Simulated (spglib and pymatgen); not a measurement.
# AlIr: one structure

Here is the system:

```
CELL_PARAMETERS angstrom
      2.99455     0.00000     0.00000
      0.00000     2.99455     0.00000
      0.00000     0.00000     2.99455
ATOMIC_POSITIONS crystal
  Al 0.00000 0.00000 0.00000
  Ir 0.50000 0.50000 0.50000
```

### Question
Reduce this cell to its standard setting and name the space group.

### Answer
Cubic, point group m-3m, Pearson symbol cP2, CsCl type structure; the primitive cell holds 2 atoms. Sites, in one of the equivalent choices of origin:

Space group Pm-3m (No. 221); a = 2.9945 Å, b = 2.9945 Å, c = 2.9945 Å, α = 90.00°, β = 90.00°, γ = 90.00°

```json
[
 {"atom": "Al", "site": "1a", "symmetry": "m-3m", "x": "0.0000", "y": "0.0000", "z": "0.0000"},
 {"atom": "Ir", "site": "1b", "symmetry": "m-3m", "x": "0.5000", "y": "0.5000", "z": "0.5000"}
]
```

Coordinates from mp-1885 of the Materials Project (computed, not measured). By spglib and pymatgen, symprec 0.01 Å.
